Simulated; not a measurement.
CrCuO$_{2}$ (delafossite type, space group R-3m)

```xyz
4
Lattice="1.4819 0.8556 5.6401 -1.4819 0.8556 5.6401 0.0000 -1.7111 5.6401" Properties=species:S:1:pos:R:3 pbc="T T T"
Cu     0.0000     0.0000     0.0000
Cr     0.0000     0.0000     8.4602
O      0.0000     0.0000     1.8295
O      0.0000     0.0000    15.0910
```

In this cell atom 3 (O, nearest neighbour Cu at 1.829 Å; its periodic images, 2.96 Å or more away, move with it) is moved by s along Cartesian [110], unit vector (0.707, 0.707, 0.000); all other atoms and the cell stay fixed.

All values below come from PBEsol (plane waves to 420 eV, PAW, scalar-relativistic). k mesh 10×10×10 (Γ-centred), Fermi-Dirac smearing 0.05 eV. E stands for the smeared free energy. As the smearing reaches across the gap at some points, energies and forces of such displacements shift with the k mesh and the smearing. CrCuO2 is run spin-polarised and with no Hubbard U. CrCuO2 was relaxed with its symmetry unable to fall. Relaxed CrCuO2 ends ferromagnetic. Other magnetic orders were not checked, so this need not be the ground state. ΔE is measured from the undisplaced structure. The last digit holds for this mesh only.

```
s (Å)   ΔE (meV/cell)
------  -------------
-0.550         2282.6
-0.440       withheld
-0.330          718.5
-0.220          298.6
-0.110           70.1
0.000             0.0
0.110            62.8
0.220           238.5
0.330           508.3
0.440           849.7
0.550          1233.7
```

Question: Fit a polynomial form (powers 2, 3, 4) to the given rows and predict ΔE at s = -0.440.

Answer: Least squares on the 10 given rows: ΔE = (5562)·s² + (-3129)·s³ + (840.1)·s⁴, in meV/cell with s in Å; root-mean-square residual 5.02 meV/cell. At -0.440 the fit gives 1374.8 meV/cell; the calculation gives 1369.0 meV/cell, so the interpolation is off by 5.8 (+0.4 %). The quadratic term alone would give 1076.8 meV/cell.

(For displaced atoms, the force is minus the slope of the energy, and its curvature is a force constant, which sets phonon frequencies.)
